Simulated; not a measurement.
C:
Space group Ibam (No. 72); a = 2.6585 Å, b = 5.5504 Å, c = 4.6557 Å, α = β = γ = 90.00°

```csv
atom,site,symmetry,x,y,z
C,8j,..m,0.1743,0.1700,0.0000
C,4a,222,0.0000,0.0000,0.2500
```
(The calculation used a cell of 6 atoms; values per cell refer to that cell.)

Relaxed at zero pressure with r²SCAN in a plane-wave PAW code.

**Question.** The volume is lowered by 3 % and shape and atoms relax at that volume. What pressure results, and how do the axes share the change?

**Answer.** 12.4 GPa; a -1.2 %, b -1.0 %, c -0.9 %; the energy rises by 7 meV/atom.

**Question.** The gap sampled on the k-mesh is 3.16 eV before. And after?

**Answer.** 3.09 eV.

**Question.** Give the new structure.

**Answer.** 
Space group Ibam (No. 72); a = 2.627 Å, b = 5.495 Å, c = 4.615 Å, α = β = γ = 90.00°

```csv
atom,site,symmetry,x,y,z
C,8j,..m,0.1769,0.1700,0.0000
C,4a,222,0.0000,0.0000,0.2500
```

The phase is kept; no other phase was compared at this pressure.

The start of the workflow was typed in or built on a structure type; neither database checked (COD, Materials Project) lists it. It is not the phase usual at ambient conditions (space group No. 194, 227). The cell was relaxed with r²SCAN under the symmetry of its start; its stability against distortions is not shown here. The volume moved by 19 % from the start of the relaxation.

Potentials: the earlier of the program's two PAW sets. The files were generated under PBE; for other functionals the program regenerates the frozen cores, and for LDA and PBEsol the local potential too.
